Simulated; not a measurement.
Values for one crystal, relaxed and computed with DFT-PBE with PAW potentials; other levels are named.

* **Volume per atom**: 27.61 Å³
* **Electronic character**: metallic (no gap)
* **Bulk modulus (Birch–Murnaghan fit)**: 30.7 GPa
* **Pressure derivative B′**: 5.9
* **Formation energy from the elements (no fitted shifts)**: 0.100 eV/atom
* **Density of states at the Fermi level**: 0.37 states/eV per atom (mean over ±0.08 eV)

**Question.** Which of these materials gives this?
A. Si3P4, I-43d (Si on 12a, P on 16c)
B. Si2Ni, fluorite or antifluorite type
C. SiMo2N, P6_3/mmc (Si on 2d, Mo on 4f, N on 2a)
D. Si5Te8, P-3m1 (Pearson symbol hP13)

**Answer.** D, Si5Te8, P-3m1 (Pearson symbol hP13)

The start of the workflow was typed in or built on a structure type; neither database checked (COD, Materials Project) lists it. Whether it is the stable phase at ambient conditions was not checked. The PBE relaxation kept the symmetry of its start; whether a distortion lowers the energy is not shown. The references are the lowest solids computed at this level, not always the standard phases. Spin–orbit coupling is left out wherever it is not named.

Potentials: the earlier of the program's two PAW sets.
